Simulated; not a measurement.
NbAg (Pmma), relaxed with PBEsol (plane waves, PAW): a = 4.711 Å, b = 2.739 Å, c = 5.235 Å, α = 90.00°, β = 90.00°, γ = 90.00°.

| Item | Result |
|---|---|
| ΔH_f (eV/atom) | 0.24 |
| B₀ by P(V) fit (GPa) | 164 |

The same phase is relaxed and computed with r²SCAN in the same code. What are the cell and these values now?

a = 4.7436 Å, b = 2.7627 Å, c = 5.3035 Å, α = β = γ = 90.00°.

- ΔH_f (eV/atom) = 0.29
- B₀ by P(V) fit (GPa) = 151

Typed or built starts, not in the databases checked: NbAg, Pmma (Ag on 2e, Nb on 2f). All cells were relaxed under the symmetry of their starts (and spin orders); stability against distortions was not tested throughout. Named crystals with no word on spin ran without spin polarisation. Scalar-relativistic: spin–orbit coupling is off unless named, which matters more the heavier the elements.

Potentials: the earlier of the program's two PAW sets. The files were generated under PBE; for other functionals the program regenerates the frozen cores, and for LDA and PBEsol the local potential too.

The program is a plane-wave DFT code.

Formation energies count from the lowest solids of the elements computed at the same level, not from gases.
